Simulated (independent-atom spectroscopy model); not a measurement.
# X-ray reflectivity of BN / Fe / NbN / WO₃ / SiO₂

Calculated: specular X-ray reflectivity by Parratt recursion with Névot-Croce roughness and Henke factors; no beam divergence or background; θ is the grazing angle of incidence, not 2θ. Photon energy 17479.3 eV; layers from the top.

```
layer  density (g/cm³)  thickness (nm)  roughness of its top (nm)
   BN             2.01            15.1                       0.96
   Fe             6.81            8.04                       0.85
  NbN             7.69            3.24                       0.78
  WO₃             6.88            15.2                       0.75
 SiO₂              2.2       substrate                        0.6
```

```csv
θ (°),log₁₀ R
0.06,0.00
0.07,0.00
0.08,0.00
0.09,0.00
0.1,-0.01
0.11,-0.01
0.12,-0.02
0.13,-0.05
0.14,-0.06
0.15,-0.08
0.16,-0.11
0.17,-0.26
0.18,-0.73
0.19,-0.83
0.2,-0.94
0.21,-1.35
0.22,-2.20
0.23,-3.49
0.24,-2.09
0.25,-1.75
0.26,-1.73
0.27,-2.01
0.28,-2.53
0.29,-2.31
0.3,-2.00
0.31,-1.96
0.32,-2.14
0.33,-2.52
0.34,-3.11
0.35,-4.13
0.36,-3.99
0.37,-3.15
0.38,-2.82
0.39,-2.78
0.4,-3.02
0.41,-3.75
0.42,-3.98
0.43,-3.19
0.44,-2.97
0.45,-2.99
```

The reflectivity stays below one half from 0.18° on. Away from its ends the grid shows 4 minima deeper than 0.02 in log₁₀ R, and log₁₀ R is -3.0 at 0.45°.
